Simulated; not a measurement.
WN in space group P-6m2 (No. 187; N on 1a, W on 1d), a = b = 2.841 Å, c = 2.879 Å, α = β = 90.00°, γ = 120.00°.

Relaxed with PBEsol.

Question: Decompose the optical modes at the zone centre into irreducible representations, and say which are infrared and Raman allowed.

Answer: Point group -6m2: Γ_opt = A2'' + E'. Infrared: A2'', E'. Raman: E'.

Question: Assign frequencies (DFPT, PBEsol (plane waves, PAW)).

Answer: E' 468, A2'' 479 cm⁻¹.

The workflow started from an entry of the Crystallography Open Database (COD), which files this formula under 2 space groups. Its standing as an ambient phase is unchecked. The PBEsol relaxation kept the symmetry of its start; whether a distortion lowers the energy is not shown. No spin polarisation was allowed. With an odd number of electrons in the cell and no spin polarisation, the count alone makes it a metal. As this level gives no gap, phonon frequencies hold no LO–TO term and depend on the k-mesh and smearing (Fermi–Dirac, 0.1 eV here). Spin–orbit coupling is left out wherever it is not named.

Potentials: the earlier of the program's two PAW sets. The files were generated under PBE; for other functionals the program regenerates the frozen cores, and for LDA and PBEsol the local potential too.
